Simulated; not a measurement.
Ga2SbN3: a bulk modulus from differences

The cell was found from a proposed guess, not taken from experiment.

All numbers below come from DFT PBE, scalar-relativistic, plane waves, PAW. Settings of the last relaxation (12-atom cell): 420 eV, 6×6×6 k points, Gaussian smearing of 0.02 eV, no spin polarisation.

```
Ga Sb N
1.0
     5.19217   -2.88784    0.00000
     5.19217    2.88784    0.00000
     0.00000    0.00000    5.55095
Ga Sb N
4 2 6
Direct
  0.49566 0.15167 0.50239
  0.15167 0.49566 0.00239
  0.50434 0.84833 0.00239
  0.84833 0.50434 0.50239
  0.20312 0.79688 0.55687
  0.79688 0.20312 0.05687
  0.17294 0.43507 0.65505
  0.56493 0.82706 0.65505
  0.82265 0.17735 0.45505
  0.43507 0.17294 0.15505
  0.82706 0.56493 0.15505
  0.17735 0.82265 0.95505
```

The cell was set to several volumes, with shape and atoms relaxed at each where symmetry leaves them free. Pressure is positive in compression, and energies count from the lowest row.

| row | V (Å³/atom) | P (GPa) | ΔE (meV/atom) | gap on mesh (eV) |
| --- | --- | --- | --- | --- |
| 1 | 12.207 | 17.35 | 81.0 | 1.56 |
| 2 | 12.623 | 11.97 | 43.1 | 1.58 |
| 3 | 13.040 | ? | ? | ? |
| 4 | 13.456 | 3.39 | 4.3 | 1.56 |
| 5 | 13.872 | 0.01 | 0.0 | 1.54 |
| 6 | 14.288 | -2.89 | 3.9 | 1.46 |
| 7 | 14.704 | -5.24 | 14.5 | 1.38 |

Task: Find B = −V·ΔP/ΔV from rows 4 and 6 and from rows 1 and 2, and from the two its slope B′ and its value B0 at zero pressure.

Result: Rows 4 and 6 give −(13.456 + 14.288)/2 × (-2.89 − (3.39))/(14.288 − 13.456) = 104.7 GPa at a mean pressure of 0.25 GPa. Rows 1 and 2 give −(12.207 + 12.623)/2 × (11.97 − (17.35))/(12.623 − 12.207) = 160.6 GPa at a mean pressure of 14.66 GPa. So B′ = (160.6 − 104.7)/(14.66 − (0.25)) = 3.88 and B0 = 104.7 − 3.88 × (0.25) = 103.7 GPa. A third-order Birch–Murnaghan fit to all the energies gives B0 = 103.7 GPa and B′ = 4.2.

Task: Estimate the pressure and energy of row 3.

Result: From row 5, V0 = 13.872 × (1 + (0.01)/103.7) = 13.873 Å³/atom. Murnaghan's form P = (B0/B′)·[(V0/V)^B′ − 1] gives (103.7/3.88) × [(13.873/13.040)^3.88 − 1] = 7.26 GPa; the computed pressure is 7.35 GPa, so the estimate is off by -0.09 GPa. The work of compression from row 4, with the mean of the two pressures, gives ΔE = 4.3 + (7.26 + 3.39)/2 × (13.456 − 13.040)/160.2 × 1000 = 18.1 meV/atom (1 eV/Å³ = 160.2 GPa); the computed value is 18.1 meV/atom.

Task: Fit the gap against pressure through the other rows and estimate it at the computed pressure of row 3.

Result: Over the 6 rows the mean pressure is 4.0983 GPa and the mean gap is 1.513 eV. The sums of products of deviations are S_xx = 390.8 and S_xy = 2.619, so the slope is 2.619/390.8 = 0.006702 (r = 0.76, rms misfit 0.05 eV). At 7.35 GPa the line gives 1.513 + (0.006702) × (7.35 − 4.0983) = 1.53 eV. The computed value is 1.57 eV, so the line is off by -0.04 eV, less than the largest miss among the fitted rows (0.07 eV). The rows follow a line poorly: the gap bends, or the lowest transition changes along the series.

Spin–orbit coupling, which can matter for Sb, is left out. Kohn–Sham gaps at this level usually fall short of measured ones. The missing spin–orbit coupling can work the other way here. All volumes keep the k mesh of the relaxed cell. A later test with randomly moved atoms came back to the same energy, though modes that don't fit the test's cell weren't probed.

Run times: 8 of the runs behind this (inputs of 12 atoms; 1 unconverged or failed) lasted 70 s to 5.4 min of wall time each (median 4.3 min), on one thread of Intel Xeon Platinum 8375C (Ice Lake). For example: PBE cell relaxation, 3.5 min; PBE fixed-volume relaxation (6 runs), 3.9 to 5.4 min each. Launch command: `dft run input.yaml --threads 1 --pin off --max-ram 2560MiB --backend cpu --events-out ev --progress --plain --runs-dir out`. Each time covers all that its run computed. The hosts were shared, and the program was a development build.
